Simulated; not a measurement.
Input file for the program:

Input:
```yaml
crystal:
  lattice:
    - [3.274282602, 0.0, 0.0]
    - [-1.637141301, 2.8356119125, 0.0]
    - [0.0, 0.0, 11.3962486569]
  atoms:
    - { symbol: Ti, position: [0.6666666667, 0.3333333333, 0.75] }
    - { symbol: Ti, position: [0.3333333333, 0.6666666667, 0.25] }
    - { symbol: S, position: [0.6666666667, 0.3333333333, 0.379861267] }
    - { symbol: S, position: [0.3333333333, 0.6666666667, 0.620138733] }
    - { symbol: S, position: [0.3333333333, 0.6666666667, 0.879861267] }
    - { symbol: S, position: [0.6666666667, 0.3333333333, 0.120138733] }
kpoints:
  mp_grid: { grid: [14, 14, 4] }
  band_path:
    path:
      - [[0.0, 0.0, 0.0], [0.5, 0.0, 0.0], [0.3333333333, 0.3333333333, 0.0], [0.0, 0.0, 0.0], [0.0, 0.0, 0.5], [0.5, 0.0, 0.5], [0.3333333333, 0.3333333333, 0.5], [0.0, 0.0, 0.5]]  # Γ-M-K-Γ-A-L-H-A
      - [[0.5, 0.0, 0.5], [0.5, 0.0, 0.0]]  # L-M
      - [[0.3333333333, 0.3333333333, 0.5], [0.3333333333, 0.3333333333, 0.0]]  # H-K
    npoints: 12
basis: { xc_grid: 2 }
hamiltonian:
  xc: lda
  pseudopotentials: { kind: paw }
scf:
  n_extra_bands: 12
  convergence: { dr2_threshold: 0.0000000001 }
  occupations: { method: gaussian, width: 0.05 }
checkpoint: { write: metal.run }
output:
  forces: true
  stress: true
  eigenvalues: true
  cutoff_correction: 700 eV
  dos:
    e_range: [-15.0, 12.0]
    de: 0.05
    nscf_kmesh: { grid: [22, 22, 6] }
    projected: { site_lists: { cell: [S, Ti] } }
```

Output (shortened):

```
Pseudopotential: Ti, paw, valence charge 12
Pseudopotential: S, paw, valence charge 6
Functional definition: SPW92
Crystal: 6 atoms, lattice volume = 105.810 Å³
Basis set: ecut = 420 eV, 2091 PW (Γ), exchange–correlation on 48×48×160 points (8 copies of the dense FFT grid, shifted against one another)
Bands: 36, of which v1, the nominal top of the filled ones, is band 24 counted from 1 (23 counted from 0)
Symmetry: 24 space group operations
Space group: P63/mmc (ITA 194), of the structure as read, at distance tolerance 4.7e-5 Å
k-points: 72 of 784
SCF iter   1: F=—  HF=-8386.043988 eV  |F-HF|=—  |Δ(HF+E_count)|=         —  Δρ=6.37e-3  dr2=2.14e-2  ethr=1.77e-3  ⟨swp⟩=5.2  Hψ=11340  notcnv=0  defer=79
preconditioner: auto → Kerker (q_TF=auto, 2.392 Å⁻¹)
SCF iter   2: F=—  HF=-8386.042523 eV  |F-HF|=—  |Δ(HF+E_count)|=   1.46e-3  Δρ=3.85e-3  dr2=1.05e-2  ethr=4.46e-5  ⟨swp⟩=1.0  Hψ=3169  notcnv=0  defer=133
SCF iter   3: F=—  HF=-8386.041240 eV  |F-HF|=—  |Δ(HF+E_count)|=   1.28e-3  Δρ=6.46e-4  dr2=9.52e-4  ethr=2.20e-5  ⟨swp⟩=1.2  Hψ=2314  notcnv=0  defer=133
SCF iter   4: F=—  HF=-8386.041043 eV  |F-HF|=—  |Δ(HF+E_count)|=   1.97e-4  Δρ=2.43e-4  dr2=1.93e-4  ethr=1.98e-6  ⟨swp⟩=2.3  Hψ=3175  notcnv=0  defer=133
SCF iter   5: F=—  HF=-8386.041007 eV  |F-HF|=—  |Δ(HF+E_count)|=   3.56e-5  Δρ=7.88e-5  dr2=1.63e-5  ethr=4.02e-7  ⟨swp⟩=2.0  Hψ=3140  notcnv=0  defer=133
SCF iter   6: F=—  HF=-8386.041004 eV  |F-HF|=—  |Δ(HF+E_count)|=   2.73e-6  Δρ=1.88e-5  dr2=8.79e-7  ethr=3.40e-8  ⟨swp⟩=1.5  Hψ=2388  notcnv=0  defer=133
SCF iter   7: F=—  HF=-8386.041006 eV  |F-HF|=—  |Δ(HF+E_count)|=   1.75e-6  Δρ=3.31e-6  dr2=1.36e-8  ethr=1.83e-9  ⟨swp⟩=1.9  Hψ=2875  notcnv=0  defer=133
SCF iter   8: F=—  HF=-8386.041006 eV  |F-HF|=—  |Δ(HF+E_count)|=   3.85e-9  Δρ=1.01e-6  dr2=2.80e-9  ethr=2.83e-11  ⟨swp⟩=2.0  Hψ=3269  notcnv=0  defer=133
SCF iter  10: F=-8386.041006 eV  HF=-8386.041006 eV  |F-HF|=1.82e-12  |Δ(HF+E_count)|=  3.27e-11  Δρ=4.10e-8  dr2=1.73e-12  ethr=1.00e-12  ⟨swp⟩=9.7  Hψ=10430  notcnv=0
SCF 1 converged in 10 iterations: F = -8386.041006 eV  dr2 = 1.73e-12
NSCF: frozen V_eff on 111 k-points
NSCF: frozen V_eff on 208 k-points
SCF converged after 10 iterations
Free energy (F): -8386.041006 eV
Harris-Foulkes:  -8386.041006 eV  (|F-HF|=1.82e-12)
Internal energy: -8386.038507 eV  (E = F + TS)
E sigma→0 (E₀):  -8386.039756 eV
Entropy (-TS):   -0.002499 eV (-0.417 meV/atom)
Estimated correction to a cutoff of 700 eV: -0.005885 eV
Fermi energy:    8.489643 eV
--- Per-component energies (eV) ---
  E_band       = -376.305517
  E_kinetic    = 978.953058
  E_local      = -3022.067528  (includes V_loc(G=0)·N_el)
  E_nonlocal   = 139.487088
  E_hartree    = 1244.745878
  E_xc         = -581.974067
  E_vxc        = -598.893106  (∫ρ·V_xc dr)
  E_paw        = -4271.968721  (= ΣΔE_a)
  E_vpaw       = -363.277036  (= ΣTr[D̂ρ^β])
  E_aug_tail   = 0.000214  (compensation charges beyond the density's cutoff)
  E_ewald      = -2874.479119
  E_core_change = 1.264691  (= ΣΔE_core)
  E_smearing   = -0.002499  (= −TS)
  E_closure    = 0.000000  (closes the sum)
  Σ components = -8386.041006   (vs F -8386.041006, Δ=0.00e0)
  [band-id]    e_kinetic+e_local+e_nonlocal+2·e_hartree+e_vxc+e_vpaw+e_augmentation_tail = -376.305553   (vs E_band -376.305517, Δ=-3.63e-5)
--- Forces (eV/Å), atoms counted from 1 ---
  atom   1  Ti     0.00000000     0.00000000     0.00000000
  atom   2  Ti     0.00000000     0.00000000     0.00000000
  atom   3  S      0.00000000     0.00000000     0.00040135
  atom   4  S      0.00000000     0.00000000    -0.00040135
  atom   5  S      0.00000000     0.00000000     0.00040135
  atom   6  S      0.00000000     0.00000000    -0.00040135
  max |Σ_I F_I| component: 2.78e-17 eV/Å
--- Stress (GPa, compression-positive) ---
        0.001182       0.000000       0.000000
        0.000000       0.001182       0.000000
        0.000000       0.000000       0.000108
  P = ⅓ Tr σ = 0.0008 GPa (0.008 kbar)
--- Band table (eV; the first three rows and the last of 72) ---
  k-point 0: bands = ["-47.9089", "-47.9089", "-24.4425", "-24.4425", "-24.4425", "-24.4425", "-24.4380", "-24.4378", "-5.4750", "-4.9928", "-4.2874", "-3.4888", "2.6593", "4.5290", "6.0775", "6.6044", "6.6044", "6.6587", "6.6587", "7.6019", "7.6019", …
  k-point 1: bands = ["-47.9089", "-47.9089", "-24.4425", "-24.4425", "-24.4425", "-24.4425", "-24.4380", "-24.4378", "-5.4282", "-5.1088", "-4.1293", "-3.5866", "2.8474", "4.0614", "6.6117", "6.6117", "6.6358", "6.6499", "6.6499", "7.6236", "7.6236", …
  k-point 2: bands = ["-47.9089", "-47.9089", "-24.4425", "-24.4425", "-24.4425", "-24.4425", "-24.4379", "-24.4379", "-5.2951", "-5.2951", "-3.8357", "-3.8357", "3.3612", "3.3612", "6.6300", "6.6300", "6.6300", "6.6300", "7.6039", "7.6039", "7.6753", …
  k-point 71: bands = ["-47.8837", "-47.8837", "-24.6077", "-24.6077", "-24.5629", "-24.5629", "-24.3889", "-24.3889", "-3.4378", "-3.4378", "-2.8417", "-2.8417", "3.9868", "3.9868", "4.2261", "4.2261", "4.7998", "4.7998", "4.9189", "4.9189", "6.2306", …
```

Cost: very roughly 60 core-seconds on shared cores.

Space group P6_3/mmc. The workflow started from a Materials Project entry (that database holds measured and hypothetical structures alike); the Crystallography Open Database copy checked does not list it. It is not the phase usual at ambient conditions (space group No. 164). Symmetry was held in the LDA relaxation; whether a distortion lowers the energy is not shown. No spin polarisation was allowed. A crystal of weakly bound layers computed without a dispersion correction: the cell and the soft elastic constants depend strongly on that.

Potentials: the later of the program's two PAW sets.

The program is a plane-wave DFT code.
